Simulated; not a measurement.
Polymorphs of AlNi, each relaxed with plane-wave PAW PBEsol:

A: rock salt (Fm-3m), a = b = c = 4.799 Å, α = β = γ = 90.00°

B: CsCl type (Pm-3m), a = b = c = 2.8620 Å, α = β = γ = 90.00°

C: Fd-3m, a = 5.7805 Å, b = 5.7805 Å, c = 5.7805 Å, α = 90.00°, β = 90.00°, γ = 90.00°

D: Cmcm, a = 2.6499 Å, b = 9.2798 Å, c = 3.9660 Å, α = 90.00°, β = 90.00°, γ = 90.00°

Problem. Put the candidates in order of energy per atom at 0 K, lowest first, for PBEsol.

Solution. B (+0 meV/atom), D (+170 meV/atom), C (+332 meV/atom), A (+672 meV/atom)

Typed or built starts, not in the databases checked: A; C; D. Not the usual ambient phase: A; C; D. Began spin-polarised and lost the moments: A; C; D. Unstable at this level: A; C. All cells were relaxed under the symmetry of their starts (and spin orders); stability against distortions was not tested throughout. Rows with no word on spin ran without spin polarisation.

Energies hold the estimated change up to a 700 eV cutoff; steps of a few meV lie near the error of the meshes.

Potentials: the earlier of the program's two PAW sets. The files were generated under PBE; for other functionals the program regenerates the frozen cores, and for LDA and PBEsol the local potential too.
